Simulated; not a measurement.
MgS:
```yaml
crystal:
  lattice:
    - [0.00000, 2.59704, 2.59704]
    - [2.59704, 0.00000, 2.59704]
    - [2.59704, 2.59704, 0.00000]
  atoms:
    - { symbol: S, position: [0.00000, 0.00000, 0.00000] }
    - { symbol: Mg, position: [0.50000, 0.50000, 0.50000] }
```

Relaxed with HSE06. Special points in fractions of this cell's reciprocal vectors: Γ (0.000, 0.000, 0.000); X (0.500, 0.000, 0.500); U (0.625, 0.250, 0.625); K (0.375, 0.375, 0.750); L (0.500, 0.500, 0.500); W (0.500, 0.250, 0.750).

Task: List the band energies nearest the valence-band maximum at these points for HSE06 in a plane-wave PAW code.

Result: In eV from the valence-band maximum; about four levels below and three above (degenerate sets whole), none deeper than 8.9 eV; points with the same levels are listed once.

| k | below | above |
|---|---|---|
| Γ | 0.00 0.00 0.00 | 4.87 9.08 9.08 9.08 |
| X | -4.62 -1.85 -1.85 | 3.82 5.32 13.59 |
| U | -4.06 -3.46 -1.50 | 4.96 7.84 11.08 |
| L | -5.29 -0.65 -0.65 | 5.57 8.08 8.08 |
| W | -3.54 -3.54 -2.53 | 6.42 9.13 9.13 |

Space group Fm-3m (rock salt). Symmetry was held in the HSE06 relaxation. The hybrid was solved on a coarse mesh, the path and, where they were found, the r²SCAN edge points; its band edges are the extreme levels among these.

Potentials: the later of the program's two PAW sets.
